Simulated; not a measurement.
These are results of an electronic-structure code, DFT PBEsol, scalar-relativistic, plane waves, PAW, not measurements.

Plane waves to 420 eV, a k mesh through Γ of 8×8×8 on the computed 4-atom cell and Gaussian smearing (0.10 eV); no spin polarisation.

Structure with the computed forces (eV/Å) in the last three columns:

```xyz
4
Lattice="4.9337 0.0000 0.0000 0.0000 4.7827 0.0000 0.0000 0.0000 4.9337" Properties=species:S:1:pos:R:3:forces:R:3 pbc="T T T" pressure_GPa=1.92
Tl    0.0000    0.0128    0.0000    0.0000   -0.1510    0.0000
Bi    0.0000    2.3646    2.4669    0.0000    0.1210    0.0000
Bi    2.4669    0.0407    2.4669    0.0000   -0.0910    0.0000
Bi    2.4669    2.3646    0.0000    0.0000    0.1210    0.0000
```

Stress tensor (GPa, compression positive):

```
1.87 0.00 0.00
0.00 2.04 0.00
0.00 0.00 1.87
```

Spin–orbit coupling is left out, which can shift energies with elements as heavy as these.

The PBEsol single point behind this (4 atoms in its input) took 32 s of wall time on one thread (processor not recorded). Launch command: `dft run input.yaml --threads 1 --pin off --max-ram 1331MiB --backend cpu --events-out ev --progress --plain --runs-dir out`. The program was a development build.
